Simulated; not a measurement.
Free-standing sheets of Al2O3, P-62m layer and MnGe2N4, MA2Z4 (octahedral core, outer Z over the far inner Z)-type layer are relaxed with the unnamed program at the r²SCAN+D4 level (PAW). Aligned at the vacuum level, what band offsets and what type of junction result?

Al2O3: VBM -6.02, CBM -1.73 eV; MnGe2N4: VBM -6.45, CBM -5.17 eV. Valence offset 0.43 eV (Al2O3 higher), conduction offset 3.44 eV (MnGe2N4 lower): type II (staggered).

Mismatch of the primitive lattice constants: 5.786 against 3.013 Å, 92.0 %.

Natural alignment of Kohn–Sham levels: no interface dipole, strain or quasiparticle shift.

Spin orders computed, not proven ground states: MnGe2N4, MA2Z4 (octahedral core, outer Z over the far inner Z)-type layer ferromagnetic. All cells were relaxed under the symmetry of their starts (and spin orders); stability against distortions was not tested throughout. Spin–orbit coupling is left out wherever it is not named. Constructed layers (a layer type filled with these elements): Al2O3, P-62m layer; MnGe2N4, MA2Z4 (octahedral core, outer Z over the far inner Z)-type layer.

Potentials: the later of the program's two PAW sets.

Edges and masses are those of Kohn–Sham bands, whose gap is no quasiparticle gap.
